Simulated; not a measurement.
Relaxed-ion elastic tensor of ZrCl2 in space group R3m (No. 160; Zr on 3a, Cl on 3a, Cl on 3a) in GPa (Voigt order), DFT-LDA with PAW potentials; density 4.44 g/cm³, 20.20 Å³ per atom.

|  | 1 | 2 | 3 | 4 | 5 | 6 |
|---|---|---|---|---|---|---|
| 1 | 149 | 26.5 | 12.2 | 1.9 | 0.0 | 0.0 |
| 2 | 26.5 | 149 | 12.2 | -1.9 | 0.0 | 0.0 |
| 3 | 12.2 | 12.2 | 35.8 | 0.0 | 0.0 | 0.0 |
| 4 | 1.9 | -1.9 | 0.0 | 8.5 | 0.0 | 0.0 |
| 5 | 0.0 | 0.0 | 0.0 | 0.0 | 8.5 | 1.9 |
| 6 | 0.0 | 0.0 | 0.0 | 0.0 | 1.9 | 61.4 |

Q: Is the crystal mechanically stable?

A: Yes: the smallest eigenvalue of C is 8.4 GPa.

Q: Work out the Voigt, Reuss and Hill averages.

A: K_V = 48.5, K_R = 30.2, K_H = 39.4; G_V = 34.6, G_R = 15.7, G_H = 25.1 GPa.

Q: Give Young's modulus, Poisson's ratio, Pugh's ratio and the universal anisotropy index.

A: E = 9KG/(3K + G) = 62.1 GPa; ν = 0.24; K/G = 1.57 (brittle by the Pugh limit of 1.75); A_U = 5G_V/G_R + K_V/K_R − 6 = 6.65.

Q: Estimate the sound speeds and the Debye temperature.

A: v_l = √((K + 4G/3)/ρ) = 4050 m/s, v_t = √(G/ρ) = 2380 m/s, mean 2640 m/s; Θ = (h/k)(3n/4πV)^(1/3) v_m = 288 K.

Q: Solve the Christoffel equation for the three sound speeds along x, y, z.

A: Eigenvalues of C_ijkl n_j n_l equal ρv² (piezoelectric stiffening left out). In km/s, slowest first: x 1.37, 3.72, 5.80; y 1.38, 3.72, 5.80; z 1.38, 1.38, 2.84.

Q: How much does each axis shrink under pressure?

A: Linear compressibilities β_i = Σ_j S_ij (j = 1 to 3): x 3.9, y 3.9, z 25 per TPa.

The first step of the workflow began from a Materials Project structure, measured or hypothetical; the Crystallography Open Database files this formula in space group No. 160, but the cells were not matched. Whether it is the stable phase at ambient conditions was not checked. The LDA relaxation kept the symmetry of its start; of distortions, only those at the zone centre were tested. No spin polarisation was allowed. A crystal of weakly bound layers computed without a dispersion correction: the cell and the soft elastic constants depend strongly on that.

Potentials: the later of the program's two PAW sets.
